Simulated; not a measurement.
C (graphite), relaxed with PBE (plane waves, PAW): a = b = 2.466 Å, c = 8.641 Å, α = β = 90.00°, γ = 120.00°.

### Question
The same phase is relaxed and computed with PBE+D3(BJ) in the same code. What is the cell now?

### Answer
a = b = 2.4649 Å, c = 6.7557 Å, α = β = 90.00°, γ = 120.00°.

Relaxed far from the usual cell of the phase: C, graphite with PBE. Weakly bound layers, chains or molecules computed without a dispersion correction, so cells and soft constants are ill determined: C, graphite with PBE. All cells were relaxed under the symmetry of their starts (and spin orders); stability against distortions was not tested throughout.

Potentials: the earlier of the program's two PAW sets.

The program is a plane-wave DFT code.
